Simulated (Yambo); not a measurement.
Yambo run on Cs₂KAlF₆ (space group Fm-3m, No. 225). The wavefunctions come from this Quantum ESPRESSO step (LDA, PseudoDojo standard norm-conserving files, scalar-relativistic):

```
&CONTROL
  calculation = 'nscf'
  pseudo_dir = './pseudo'
  outdir = './out'
/
&SYSTEM
  ibrav = 0
  nat = 10
  ntyp = 4
  ecutwfc = 84.0
  ecutrho = 336.0
  occupations = 'fixed'
  force_symmorphic = .true.
  nbnd = 345
/
&ELECTRONS
  conv_thr = 1e-08
  diago_full_acc = .true.
  diago_thr_init = 1e-08
/
ATOMIC_SPECIES
F 18.9984 F.upf
Al 26.9815 Al.upf
K 39.0983 K.upf
Cs 132.9055 Cs.upf
CELL_PARAMETERS angstrom
  0.000000000000   4.521615000000   4.521615000000
  4.521615000000   0.000000000000   4.521615000000
  4.521615000000   4.521615000000   0.000000000000
ATOMIC_POSITIONS crystal
F   0.205030000000   0.205030000000   0.794970000000
F   0.794970000000   0.794970000000   0.205030000000
F   0.794970000000   0.205030000000   0.205030000000
F   0.205030000000   0.794970000000   0.794970000000
F   0.205030000000   0.794970000000   0.205030000000
F   0.794970000000   0.205030000000   0.794970000000
Al   0.000000000000   0.000000000000   0.000000000000
K   0.500000000000   0.500000000000   0.500000000000
Cs   0.250000000000   0.250000000000   0.250000000000
Cs   0.750000000000   0.750000000000   0.750000000000
K_POINTS automatic
2 2 2 0 0 0
```

Yambo input:

```
rim_cut
gw0
dyson
el_el_corr
HF_and_locXC
ppa
em1d
RandQpts= 1000000
RandGvec= 1 Ry
EXXRLvcs= 84 Ry
VXCRLvcs= 336 Ry
Chimod= "HARTREE"
% BndsRnXp
 1 | 342 |
%
NGsBlkXp= 8 Ry
% LongDrXp
 1.0 | 1.0 | 1.0 |
%
PPAPntXp= 27.2114 eV
% GbndRnge
 1 | 342 |
%
GTermKind= "BG"
DysSolver= "n"
ExtendOut
% QPkrange
 1 | 1 | 36 | 37 |
 2 | 2 | 36 | 37 |
%
```

k points by index: 1 = Γ, 2 = L.

The o-*.qp file then holds:

```
#    K-point    Band    Eo [eV]    E [eV]    E-Eo [eV]    Vxc [eV]    Vnlxc [eV]    Sc|Eo [eV]    Sc|E [eV]    dSc/dw|Eo [eV]    Re(Z)    Im(Z)
#
    1    36    0.000000    -2.445415    -2.445415    -22.33034    -30.24150    4.883052    5.465748    -6.483575    0.807579    -0.001161
    1    37    6.341424    7.842926    1.501503    -9.309173    -4.546857    -3.073306    -3.260813    -3.397992    0.888988    -0.654484E-3
    2    36    -0.050498    -2.495521    -2.445023    -22.06543    -29.89128    4.802071    5.380820    -6.440644    0.808609    -0.001268
    2    37    8.052667    9.651009    1.598343    -9.902041    -5.051597    -3.041178    -3.252101    -3.590761    0.883424    -0.675646E-3
```
(The two width columns are left out.) Convergence of these settings isn't established.

Geometry of the Materials Project entry, not relaxed at this level.

The structure is a Materials Project entry; no match was found in the copy of COD used, and its stability was not checked.
